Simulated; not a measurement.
The relaxed structure here is a generated cell of GaCuSe2: the first start was made by placing the elements on the sites of a structure type, and the end was not matched to a known phase here, so it may be hypothetical. Known forms of GaCuSe2 include space group No. 122.

The end point of a relaxation of GaCuSe$_{2}$. These are PBE (plane waves to 420 eV, PAW, scalar-relativistic) values and carry that method's errors.

```xyz
4
Lattice="1.8790 1.0848 6.1148 -1.8790 1.0848 6.1148 0.0000 -2.1696 6.1148" Properties=species:S:1:pos:R:3 pbc="T T T"
Ga     0.0000     0.0000     0.0000
Cu     0.0000     0.0000     9.1722
Se     0.0000     0.0000     4.5329
Se     0.0000     0.0000    13.8115
```

Q: Find the space group and the Wyckoff positions (tolerance 0.01 Å).

A: Space group R-3m, hexagonal axes (No. 166); a = b = 3.7579 Å, c = 18.3443 Å, α = β = 90.00°, γ = 120.00°

```tsv
atom	site	symmetry	x	y	z
Ga	3a	-3m	0.0000	0.0000	0.0000
Cu	3b	-3m	0.0000	0.0000	0.5000
Se	6c	3m	0.0000	0.0000	0.2471
```

This is the AFLOW prototype ABC2_hR4_166_a_b_c (F5_1, as in NaCrS2).

Q: Give the shortest distances between elements (the closest pairs, up to four, under 3.6 Å).

A: Cu–Se 2.62 Å; Ga–Se 2.69 Å.

```json
{
 "volume_per_atom": "18.70 Å³",
 "band_gap": "no gap (metallic)",
 "Density of states at the Fermi level": "about 0.49 states/eV/atom (0.05 eV Fermi–Dirac broadening, 15×15×15 k-mesh)"
}
```

No spin polarisation in the result.

The run could not lose the symmetry of its start: the end is stationary, and may be a saddle point rather than a minimum.
